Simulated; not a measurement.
Input:

Input:
```yaml
crystal:
  lattice:
    - [4.1957691784, 0.0, 0.0]
    - [-2.0978845892, 3.6336426969, 0.0]
    - [0.0, 0.0, 38.0]
  periodic: [true, true, false]
  atoms:
    - { symbol: Ge, position: [0.3333333333, 0.6666666667, 0.490923503] }
    - { symbol: Ge, position: [0.6666666667, 0.3333333333, 0.509076497] }
    - { symbol: I, position: [0.3333333333, 0.6666666667, 0.4242771632] }
    - { symbol: I, position: [0.6666666667, 0.3333333333, 0.5757228368] }
kpoints:
  mp_grid: { grid: [18, 18, 1] }
hamiltonian:
  xc: r2scan
  dispersion: d4
  pseudopotentials: { kind: paw }
scf:
  occupations: { method: gaussian, width: 0.05 }
relax:
  f_tol: 0.002
  max_steps: 80
  cell: { stress_2d_tol: 0.01 }
output:
  eigenvalues: true
```

Output (shortened):

```
Pseudopotential: Ge, paw, valence charge 14
Pseudopotential: I, paw, valence charge 17
Functional definition: r2SCAN
Crystal: 4 atoms, lattice volume = 579.345 Å³
Basis set: ecut = 500 eV, 14833 PW (Γ), exchange–correlation on 128×128×1152 points (64 copies of the dense FFT grid, shifted against one another)
Bands: 38, of which v1, the nominal top of the filled ones, is band 31 counted from 1 (30 counted from 0)
Symmetry: 12 space group operations
Space group: P-3m1 (ITA 164), of the structure as read, at distance tolerance 8.3e-5 Å
k-points: 37 of 324
SCF iter   1: F=—  HF=-23662.772589 eV  |F-HF|=—  |Δ(HF+E_count)|=         —  Δρ=2.36e-3  dr2=1.76e-2  dr2_τ=6.78e-3  ethr=1.77e-3  ⟨swp⟩=12.4  Hψ=8047  notcnv=0  defer=13
preconditioner: auto → LDOS
SCF iter   2: F=—  HF=-23662.801053 eV  |F-HF|=—  |Δ(HF+E_count)|=   2.85e-2  Δρ=1.46e-3  dr2=2.17e-2  dr2_τ=1.81e-4  ethr=2.84e-5  ⟨swp⟩=3.5  Hψ=3616  notcnv=0  defer=86
SCF iter   3: F=—  HF=-23662.790112 eV  |F-HF|=—  |Δ(HF+E_count)|=   1.09e-2  Δρ=5.06e-4  dr2=6.08e-3  dr2_τ=3.19e-5  ethr=2.84e-5  ⟨swp⟩=3.0  Hψ=2886  notcnv=0  defer=86
SCF iter   4: F=—  HF=-23662.788938 eV  |F-HF|=—  |Δ(HF+E_count)|=   1.17e-3  Δρ=1.90e-4  dr2=6.87e-4  dr2_τ=5.00e-6  ethr=9.81e-6  ⟨swp⟩=3.0  Hψ=2769  notcnv=0  defer=86
SCF iter   5: F=—  HF=-23662.788753 eV  |F-HF|=—  |Δ(HF+E_count)|=   1.85e-4  Δρ=5.45e-5  dr2=3.20e-5  dr2_τ=8.90e-8  ethr=1.11e-6  ⟨swp⟩=2.0  Hψ=2100  notcnv=0  defer=86
SCF iter   6: F=—  HF=-23662.788855 eV  |F-HF|=—  |Δ(HF+E_count)|=   1.02e-4  Δρ=9.68e-6  dr2=9.49e-7  dr2_τ=2.19e-8  ethr=5.17e-8  ⟨swp⟩=3.0  Hψ=2670  notcnv=0  defer=86
SCF iter   7: F=-23662.788855 eV  HF=-23662.788855 eV  |F-HF|=2.55e-8  |Δ(HF+E_count)|=   9.98e-9  Δρ=1.93e-6  dr2=1.41e-8  dr2_τ=3.15e-10  ethr=1.61e-10  ⟨swp⟩=18.3  Hψ=9118  notcnv=0
SCF 1 converged in 7 iterations: F = -23662.788855 eV  dr2 = 1.41e-8
relax step   1: F+E_penalty+E_count = -23662.78885468 eV  Δ(F+E_penalty+E_count) = +0.000e0 eV  max|allowed force component| = 4.508e-3 eV/Å  Δτ_max = 0.0000 Å  P = +0.012 N/m  Ω = 579.345 Å³  fix = [c, alpha, beta]  reactions: c +0.000 N/m  (7 SCF iters, dr2 …
Crystal: 4 atoms, lattice volume = 579.404 Å³
iter 1 solved again at ethr=2.91e-9 eV; its pass at ethr=3.10e-3 eV (dr2=1.81e-6 eV) is discarded
SCF iter   1: F=—  HF=-23662.788847 eV  |F-HF|=—  |Δ(HF+E_count)|=         —  Δρ=1.88e-5  dr2=1.72e-6  dr2_τ=4.92e-6  ethr=2.91e-9  ⟨swp⟩=3.5  Hψ=7115  notcnv=0
preconditioner: auto → LDOS
SCF iter   2: F=—  HF=-23662.788854 eV  |F-HF|=—  |Δ(HF+E_count)|=   6.83e-6  Δρ=9.65e-6  dr2=2.80e-6  dr2_τ=6.81e-9  ethr=2.77e-9  ⟨swp⟩=4.0  Hψ=3380  notcnv=0
SCF iter   3: F=—  HF=-23662.788854 eV  |F-HF|=—  |Δ(HF+E_count)|=   4.95e-7  Δρ=4.35e-6  dr2=3.99e-7  dr2_τ=2.57e-9  ethr=2.77e-9  ⟨swp⟩=2.6  Hψ=1762  notcnv=0
SCF iter   4: F=—  HF=-23662.788853 eV  |F-HF|=—  |Δ(HF+E_count)|=   6.33e-8  Δρ=1.66e-6  dr2=1.90e-8  dr2_τ=5.81e-10  ethr=6.44e-10  ⟨swp⟩=2.9  Hψ=2665  notcnv=0
SCF iter   5: F=-23662.788853 eV  HF=-23662.788853 eV  |F-HF|=3.86e-10  |Δ(HF+E_count)|=   3.40e-9  Δρ=3.26e-7  dr2=2.93e-10  dr2_τ=1.69e-11  ethr=2.05e-12  ⟨swp⟩=7.2  Hψ=8080  notcnv=0
SCF 2 converged in 5 iterations: F = -23662.788853 eV  dr2 = 2.93e-10
relax step   2: F+E_penalty+E_count = -23662.78885347 eV  Δ(F+E_penalty+E_count) = +1.212e-6 eV  max|allowed force component| = 1.877e-3 eV/Å  Δτ_max = 0.0006 Å  P = +0.004 N/m  Ω = 579.404 Å³  energy of the carried Pulay correction = -2.703e-6 eV  fix = [c, …
Crystal: 4 atoms, lattice volume = 579.404 Å³
iter 1 solved again at ethr=2.75e-6 eV; its pass at ethr=3.10e-3 eV (dr2=1.70e-3 eV) is discarded
SCF iter   1: F=—  HF=-23662.788743 eV  |F-HF|=—  |Δ(HF+E_count)|=         —  Δρ=3.05e-6  dr2=3.66e-8  dr2_τ=8.72e-10  ethr=2.75e-6  ⟨swp⟩=4.3  Hψ=12130  notcnv=0
preconditioner: auto → LDOS
SCF iter   2: F=—  HF=-23662.788857 eV  |F-HF|=—  |Δ(HF+E_count)|=   1.14e-4  Δρ=4.38e-6  dr2=8.65e-8  dr2_τ=1.27e-9  ethr=5.91e-11  ⟨swp⟩=5.6  Hψ=4859  notcnv=0
SCF iter   3: F=—  HF=-23662.788857 eV  |F-HF|=—  |Δ(HF+E_count)|=   5.00e-8  Δρ=1.81e-6  dr2=1.27e-8  dr2_τ=3.29e-10  ethr=5.91e-11  ⟨swp⟩=2.0  Hψ=2198  notcnv=0
SCF iter   4: F=—  HF=-23662.788857 eV  |F-HF|=—  |Δ(HF+E_count)|=  2.00e-10  Δρ=1.28e-6  dr2=6.50e-9  dr2_τ=1.40e-10  ethr=2.05e-11  ⟨swp⟩=1.9  Hψ=1600  notcnv=0
SCF iter   5: F=—  HF=-23662.788857 eV  |F-HF|=—  |Δ(HF+E_count)|=   1.48e-9  Δρ=6.83e-7  dr2=1.84e-9  dr2_τ=4.00e-11  ethr=1.05e-11  ⟨swp⟩=2.4  Hψ=2095  notcnv=0
SCF iter   6: F=—  HF=-23662.788857 eV  |F-HF|=—  |Δ(HF+E_count)|=  2.58e-10  Δρ=3.52e-7  dr2=5.30e-10  dr2_τ=1.11e-11  ethr=2.97e-12  ⟨swp⟩=2.1  Hψ=2026  notcnv=0
SCF iter   7: F=—  HF=-23662.788857 eV  |F-HF|=—  |Δ(HF+E_count)|=  2.07e-10  Δρ=2.48e-8  dr2=2.54e-12  dr2_τ=5.58e-14  ethr=8.55e-13 (applied; sched 1.00e-12)  ⟨swp⟩=2.5  Hψ=2356  notcnv=0
SCF iter   8: F=-23662.788857 eV  HF=-23662.788857 eV  |F-HF|=1.20e-10  |Δ(HF+E_count)|=  9.82e-11  Δρ=4.73e-9  dr2=1.37e-13  dr2_τ=2.17e-15  ethr=1.00e-12  ⟨swp⟩=13.0  Hψ=8011  notcnv=0
SCF 3 converged in 8 iterations: F = -23662.788857 eV  dr2 = 1.37e-13
relax step   3: F+E_penalty+E_count = -23662.78885697 eV  Δ(F+E_penalty+E_count) = -3.499e-6 eV  max|allowed force component| = 1.872e-3 eV/Å  Δτ_max = 0.0000 Å  P = +0.004 N/m  Ω = 579.404 Å³  fix = [c, alpha, beta]  reactions: c +0.000 N/m  stress off …
basis re-selected at this cell: Δ(F+E_penalty+E_count) = -3.499e-6 eV, ΔP = +0.000 N/m vs the last step
the relaxation is at rest under the 12 symmetry operations that the run kept from its start: a minimum is not shown …
SCF converged after 8 iterations
Free energy (F): -23662.788857 eV
Harris-Foulkes:  -23662.788857 eV  (|F-HF|=1.20e-10)
Internal energy: -23662.788526 eV  (E = F + TS)
E sigma→0 (E₀):  -23662.788691 eV
Entropy (-TS):   -0.000331 eV (-0.083 meV/atom)
Fermi energy:    -5.092247 eV
--- Per-component energies (eV) ---
  E_band       = -1861.213890
  E_kinetic    = 596.870126
  E_local      = -168507.659494  (includes V_loc(G=0)·N_el)
  E_nonlocal   = 657.015842
  E_hartree    = 83641.919392
  E_xc         = -378.099779
  E_vxc        = -412.945551  (∫ρ·V_xc dr)
  E_paw        = -13743.797406  (= ΣΔE_a)
  E_vpaw       = -1502.697693  (= ΣTr[D̂ρ^β])
  E_aug_tail   = -0.000036  (compensation charges beyond the density's cutoff)
  E_vtau       = 24.364152  (kinetic-family band-sum trace: ∫τ·v_τ [+ j·A + Jᵃ·Aᵃ] dr)
  E_ewald      = 74073.315007
  E_disp       = -0.326752  (pairwise vdW)
  E_core_change = -2.025426  (= ΣΔE_core)
  E_smearing   = -0.000331  (= −TS)
  E_closure    = 0.000000  (closes the sum)
  Σ components = -23662.788857   (vs F -23662.788857, Δ=0.00e0)
  [band-id]    e_kinetic+e_local+e_nonlocal+2·e_hartree+e_vxc+e_vpaw+e_augmentation_tail+e_vtau = -1861.213869   (vs E_band -1861.213890, Δ=2.06e-5)
--- Forces (eV/Å), atoms counted from 1 ---
  atom   1  Ge     0.00000000     0.00000000     0.00187224
  atom   2  Ge     0.00000000     0.00000000    -0.00187224
  atom   3  I      0.00000000     0.00000000     0.00088168
  atom   4  I      0.00000000     0.00000000    -0.00088168
  max |Σ_I F_I| component: 3.64e-17 eV/Å
--- 2D stress c σ (N/m, compression-positive) ---
        0.004433       0.000000       0.000000
        0.000000       0.004433       0.000000
        0.000000       0.000000       0.000000
  P = ½ c Tr σ = 0.0044 N/m
--- Band table (eV; the first three rows and the last of 37) ---
  k-point 0: bands = ["-50.8779", "-50.8779", "-50.7928", "-50.7928", "-50.7928", "-50.7928", "-50.5765", "-50.5765", "-50.5765", "-50.5765", "-30.7818", "-30.7818", "-30.7630", "-30.7417", "-30.7417", "-30.7035", "-30.6017", "-30.6017", "-30.5760", …
  k-point 1: bands = ["-50.8779", "-50.8779", "-50.7928", "-50.7928", "-50.7928", "-50.7928", "-50.5765", "-50.5765", "-50.5765", "-50.5765", "-30.7837", "-30.7830", "-30.7645", "-30.7402", "-30.7390", "-30.7017", "-30.6049", "-30.6049", "-30.5738", …
  k-point 2: bands = ["-50.8779", "-50.8779", "-50.7928", "-50.7928", "-50.7928", "-50.7928", "-50.5765", "-50.5765", "-50.5764", "-50.5764", "-30.7882", "-30.7860", "-30.7678", "-30.7363", "-30.7333", "-30.6964", "-30.6122", "-30.6117", "-30.5696", …
  k-point 36: bands = ["-50.8775", "-50.8775", "-50.7929", "-50.7929", "-50.7929", "-50.7929", "-50.5760", "-50.5760", "-50.5760", "-50.5760", "-30.8214", "-30.7962", "-30.7962", "-30.7099", "-30.6649", "-30.6649", "-30.6572", "-30.6206", "-30.6206", …
  ° read free of the cell's end (the report's vacuum.weakly_bound_levels)
--- Relaxed structure (2 steps of the walk, 2 accepted, 1 SCFs on fresh bases) ---
  F+E_penalty+E_count = -23662.78885697 eV   max|allowed force component| = 1.872e-3 eV/Å   (the final SCF, on the basis selected at the relaxed cell)
  cell:  # Å, volume = 579.4040 Å³
    - [4.195982033069851, 0.0, -1.1914408782903094e-129]
    - [-2.0979910165349254, 3.6338270344615675, -2.86272785443651e-128]
    - [-1.0790572943852928e-128, -3.0560901387448596e-127, 38.0]
  atoms:
    - { symbol: Ge, position: [0.33333333333333326, 0.6666666666666665, 0.4909085435712623] }
    - { symbol: Ge, position: [0.6666666666666666, 0.33333333333333326, 0.5090914564287378] }
    - { symbol: I, position: [0.33333333333333326, 0.6666666666666665, 0.4242658797128238] }
    - { symbol: I, position: [0.6666666666666666, 0.33333333333333326, 0.5757341202871763] }
```

Cost: around 8 core-minutes (rough) on shared cores.

The layer was typed in or built on a layer type; whether it exists free-standing was not checked. The cell was relaxed with r²SCAN+D4 under the symmetry of its start; whether a distortion lowers the energy is not shown. Scalar-relativistic: spin–orbit coupling is off unless named, which matters more the heavier the elements.

Potentials: the later of the program's two PAW sets.

The program is a plane-wave DFT code.
